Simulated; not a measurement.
A plane-wave DFT run (scalar-relativistic PAW potentials unless the input names others): input and command.

```yaml
crystal:
  lattice:
    - [9.9313911313, 0.0, 0.0]
    - [-4.9656955657, 8.6008370146, 0.0]
    - [0.0, 0.0, 8.0966881497]
  atoms:
    - { symbol: k, position: [0.3333333333, 0.6666666667, 0.75] }
    - { symbol: K, position: [0.6666666667, 0.3333333333, 0.25] }
    - { symbol: Rb, position: [0.1684160267, 0.3368320534, 0.25] }
    - { symbol: Rb, position: [0.1684160267, 0.8315839733, 0.25] }
    - { symbol: Rb, position: [0.6631679466, 0.8315839733, 0.25] }
    - { symbol: Rb, position: [0.8315839733, 0.6631679466, 0.75] }
    - { symbol: Rb, position: [0.8315839733, 0.1684160267, 0.75] }
    - { symbol: Rb, position: [0.3368320534, 0.1684160267, 0.75] }
basis:
  ecutwfc: 420
kpoints:
  mp_grid: { grid: [6, 6, 6] }
hamiltonian:
  xc: pbe
scf:
  occupations: { method: gaussian, width: 0.1 }
  max_iter: 60
output:
  forces: true
  eigenvalues: true
  stress: true
```

```bash
dft run input.yaml --threads 1 --pin off --max-ram 2560MiB --backend cpu --events-out ev --progress --plain --runs-dir out
```

**Question.** What will the program do with this input?

**Answer.** The program refuses it, because of an unknown element (crystal.atoms[0].symbol: "K" → "k"). With the sound run's settings it is accepted.

Abridged log:
```
Error: YAML parse error: error: line 7 column 17: `k` is not an element symbol (H … Og, case-exact)
 --> <input>:7:17
  |
5 |     - [0.0, 0.0, 8.0966881497]
6 |   atoms:
7 |     - { symbol: k, position: [0.3333333333, 0.6666666667, 0.75] }
  |                 ^ `k` is not an element symbol (H … Og, case-exact)
8 |     - { symbol: K, position: [0.6666666667, 0.3333333333, 0.25] }
9 |     - { symbol: Rb, position: [0.1684160267, 0.3368320534, 0.25] }
  |
```